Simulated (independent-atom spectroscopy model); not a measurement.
Neutron scattering length density of LaCo₂B₂

Material: LaCo₂B₂, density 6.907 g/cm³ (from a cell in the Crystallography Open Database). Computed from tabulated neutron scattering lengths and cross sections; absorption goes as the wavelength, and magnetic scattering is left out.

Wavelength 1 Å.

```
Scattering length density                                : 3.56 × 10⁻⁶ Å⁻²
Absorption coefficient                                   : 13.4 cm⁻¹
Incoherent coefficient                                   : 0.211 cm⁻¹
N × coherent cross section (no crystal structure)        : 0.257 cm⁻¹
1/e length, absorption and incoherent                    : 0.733 mm
X-ray scattering length density at Cu Kα (rₑNΣf₁, Henke) : 48.4 × 10⁻⁶ Å⁻²
```
